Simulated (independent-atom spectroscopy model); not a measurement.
## Electron backscattering and penetration of CaCoSi

Material: CaCoSi, density 3.699 g/cm³ (from a DFT-relaxed cell). Monte Carlo simulation with 6000 electron tracks, free-atom Dirac elastic cross sections and the Joy-Luo stopping power; no straggling, secondaries or channelling.

Input settings:

```yaml
task: "sem"
elements: ["Ca", "Co", "Si"]
counts: [1, 1, 1]
density: 3.699   # g/cm^3
beam_energy: [7, 20, 30]   # keV
tilt: 60   # deg
```

Beam tilt 60° from the normal.

```tsv
beam (keV)	backscatter coefficient	mean exit energy / beam energy	depth holding 99 % of tracks (nm)	median deposition depth (nm)	radius holding 90 % of exits (nm)
7	0.45	0.75	360	95	250
20	0.47	0.76	2100	570	1400
30	0.46	0.76	4100	1100	2800
```

Run: 1.8 s of CPU time on 1 thread of Intel(R) Xeon(R) Processor @ 2.60GHz (shared host), peak memory 0.87 GiB.
